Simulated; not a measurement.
# Trial inputs on Hg₃Pt

The reference input for the program (plane-wave DFT with PAW):

```yaml
crystal:
  lattice:
    - [4.344221, 0.0, 0.0]
    - [0.0, 4.344221, 0.0]
    - [0.0, 0.0, 4.344221]
  atoms:
    - { symbol: Hg, position: [0.0, 0.5, 0.5] }
    - { symbol: Hg, position: [0.5, 0.0, 0.5] }
    - { symbol: Hg, position: [0.5, 0.5, 0.0] }
    - { symbol: Pt, position: [0.0, 0.0, 0.0] }
basis:
  ecutwfc: 420
kpoints:
  mp_grid: { grid: [4, 4, 4] }
hamiltonian:
  xc: pbe
scf:
  occupations: { method: gaussian, width: 0.1 }
output:
  forces: true
  stress: true
  eigenvalues: true
```

Command:

```bash
dft run input.yaml --threads 1 --pin off --max-ram 1331MiB --backend cpu --events-out ev --progress --plain --runs-dir out
```

The run converges in 6 SCF iterations on 10 irreducible k-points: pressure -0.83 GPa, no gap.

The inputs are trials, many of them unsound on purpose. Their numbers show the effect of the settings and aren't properties of the material. Each trial's input is given as a difference from the reference's; energies are extrapolated to zero smearing where there is one, and pressure is positive in compression.

**Question.** Trial 1:

```diff
 basis:
+  ecutrho_ratio: 5
 kpoints:
-  mp_grid: { grid: [4, 4, 4] }
+  mp_grid: { grid: [2, 2, 2], shift: [0.5, 0.5, 0.5] }
 hamiltonian:
+  hubbard:
+    sites: [{ species: Hg, l: d, u: 3.3, j: 0.32 }]
+    projectors: ortho-atomic
 scf:
-  occupations: { method: gaussian, width: 0.1 }
+  occupations: { method: tetrahedron }
+  n_extra_bands: 5
```

How does this run end?

**Answer.** The run converges in 9 SCF iterations on 1 irreducible k-point: pressure 5.77 GPa, gap on the sampled k-points 0.37 eV (the reference is a metal, so it comes from the sampling or the changed settings). It warns that the printed bands weren't solved further after the SCF; that forces and stress under tetrahedra may miss the energy's slope. Under a U the state reached may not be the lowest.

**Question.** Trial 2:

```diff
 scf:
-  occupations: { method: gaussian, width: 0.1 }
+  occupations: { method: fermi_dirac, width: "1000 K" }
+  mixing: { ndim: 12, preconditioner: local_kerker }
+  max_iter: 73
```

What happens?

**Answer.** The run converges in 6 SCF iterations on 10 irreducible k-points: energy 1.79 meV per atom below the reference, pressure -0.75 GPa, no gap.

**Question.** Trial 3:

```diff
 kpoints:
-  mp_grid: { grid: [4, 4, 4] }
+  mp_grid: { grid: [1, 1, 1], shift: [0, 0, 0.5] }
 hamiltonian:
-  xc: pbe
+  xc: rpbe
 scf:
-  occupations: { method: gaussian, width: 0.1 }
+  occupations: { method: gaussian }
+  mixing: { ndim: 2 }
+  initial_density: { chi_scale: 0, normalization: atom }
+  max_iter: 30
+  convergence: { dr2_threshold: "1e-11 eV" }
```

What does the program give?

**Answer.** The run converges in 21 SCF iterations on 1 irreducible k-point: pressure 9.14 GPa, gap on the sampled k-points 0.85 eV (the reference is a metal, so it comes from the sampling or the changed settings).

**Question.** Trial 4 (volume scaled):

```diff
 crystal:
   lattice:
-    - [4.344221, 0.0, 0.0]
-    - [0.0, 4.344221, 0.0]
-    - [0.0, 0.0, 4.344221]
+    - [4.2494937376, 0.0, 0.0]
+    - [0.0, 4.2494937376, 0.0]
+    - [0.0, 0.0, 4.2494937376]
 kpoints:
-  mp_grid: { grid: [4, 4, 4] }
+  mp_grid: { kspacing: 0.95 }
 hamiltonian:
+  hubbard: { sites: [{ species: Hg, l: d, u_eff: 9.8 }] }
+  dispersion: d3bj
 scf:
-  occupations: { method: gaussian, width: 0.1 }
+  occupations: { method: tetrahedron_uncorrected }
+  max_iter: 300
 output:
-  stress: true
+  stress: false
+  optics: { e_range: [0, 10], sigma: 0.2 }
```

What does the program give?

**Answer.** The run converges in 12 SCF iterations on 4 irreducible k-points: no gap. It warns that the printed bands weren't solved further after the SCF; that the count of filled bands differs between k-points; that optics were asked on partly filled bands.

**Question.** Trial 5:

```diff
-basis:
-  ecutwfc: 420
+basis: {}
 kpoints:
-  mp_grid: { grid: [4, 4, 4] }
+  mp_grid: { grid: [1, 3, 5], shift: [0.5, 0.5, 0] }
 hamiltonian:
+  pseudopotentials: { kind: nc }
```

What happens?

**Answer.** The run converges in 9 SCF iterations on 6 irreducible k-points: at 1143 eV, the cutoff that these potentials take when none is typed, pressure -5.64 GPa, no gap. It warns that the mesh lowers the symmetry.

**Question.** Trial 6:

```diff
 hamiltonian:
-  xc: pbe
+  xc: pbesol
 scf:
-  occupations: { method: gaussian, width: 0.1 }
+  occupations: { method: gaussian, width: 0.07 }
+accuracy: low
```

How does this run end?

**Answer.** The run converges in 7 SCF iterations on 10 irreducible k-points: pressure -7.09 GPa, no gap.

Wall times with 4 atoms in the input: PBE+U single point, 3.5 s; RPBE single point, 4.3 s; PBEsol single point, 5.3 s; PBE single point (3 runs), 4.3 to 12 s each; PBE+D3(BJ)+U single point, 14 s. They ran on one thread (processor not recorded). Each time covers all that its run computed. The program was a development build.
